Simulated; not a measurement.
MoN (space group P-6m2)

```yaml
crystal:
  lattice:
    - [2.82996, 0.00000, 0.00000]
    - [-1.41498, 2.45082, 0.00000]
    - [0.00000, 0.00000, 2.80811]
  atoms:
    - { symbol: Mo, position: [0.00000, 0.00000, 0.00000] }
    - { symbol: N, position: [0.66667, 0.33333, 0.50000] }
```

All values below come from LDA (plane waves to 420 eV, PAW, scalar-relativistic). DFPT wavenumbers on a 20×20×16 k mesh, in cm⁻¹ and rounded to 5; i marks imaginary ones, q is in fractions of the reciprocal vectors of the cell shown, and the three acoustic modes at Γ are left out. MoN is run without spin polarisation. MoN was relaxed with its symmetry unable to fall. This structure of MoN comes from the Materials Project and wasn't matched to a measured cell, so whether it has been observed is unchecked; the measured ambient cells at hand have space group No. 186.

Q: Is the structure dynamically stable at Γ, M = (0.5, 0.0, 0.0), A = (0.0, 0.0, 0.5), L = (0.5, 0.0, 0.5)?

A: No imaginary mode at these points (lowest 145 cm⁻¹ at L = (0.5, 0.0, 0.5)); other wave vectors were not tested.

Q: Predict the phonon wavenumbers at Γ, M = (0.5, 0.0, 0.0), A = (0.0, 0.0, 0.5), L = (0.5, 0.0, 0.5).

A: 
```
q                              wavenumbers (cm⁻¹)
-------------------  ----------------------------
Γ                                   515 (×2), 520
M = (0.5, 0.0, 0.0)  145, 155, 215, 270, 455, 595
A = (0.0, 0.0, 0.5)  155 (×2), 330, 425 (×2), 525
L = (0.5, 0.0, 0.5)  145, 235, 280, 425, 510, 525
```
